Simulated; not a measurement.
# How far is this MgCd3S4 from the hull?

These are results of an electronic-structure code, DFT PBE, scalar-relativistic, plane waves, PAW, not measurements. Settings: cutoff 420 eV, Γ-centred meshes spaced at most about 0.3 Å⁻¹ (2π included), Gaussian smearing. No spin polarisation.

Energies over the elements count from the elements' standard structures at the same level, with no fitted energy shifts.

Temperature and zero-point effects are left out. The reference form of S is held partly by dispersion forces, which this level lacks.

The competitors are the elements and 11 reference phases of this chemical system (from databases or known types, among them CdS, Mg2Cd, Mg3Cd, Mg5Cd, MgCd, MgCd2, MgCd3, MgCdS2), relaxed at the same level; other known phases may be missing.

The candidate was reached from: Mg and Cd ordered on rock salt sites.

```
CELL_PARAMETERS angstrom
3.84419 0.00000 0.00000
0.00000 3.84419 0.00000
0.00000 0.00000 10.89387
ATOMIC_POSITIONS crystal
Mg 0.00000 0.00000 0.50000
Cd 0.00000 0.00000 0.00000
Cd 0.50000 0.50000 0.25263
Cd 0.50000 0.50000 0.74737
S 0.00000 0.00000 0.25618
S 0.50000 0.50000 0.50000
S 0.00000 0.00000 0.74382
S 0.50000 0.50000 0.00000
```

Question: Into what would it decompose?

Answer: Its formation energy is -0.738 eV/atom. The lowest competing mixture at this composition is this:

```json
{"phase": "CdS", "space group": "P6_3mc (No. 186)", "source": "COD", "share of atoms": "0.7500", "ΔE_f (eV/atom)": "-0.660"}
{"phase": "MgS", "space group": "Fm-3m (No. 225)", "source": "textbook type", "share of atoms": "0.2500", "ΔE_f (eV/atom)": "-1.444"}
```

The mixture lies at -0.856 eV/atom, and the candidate lies 118 meV/atom above it. The candidate matches no cell in the subsets of the Crystallography Open Database and the Materials Project at hand. It is metastable at best. Whether it is a true minimum wasn't tested by phonons.
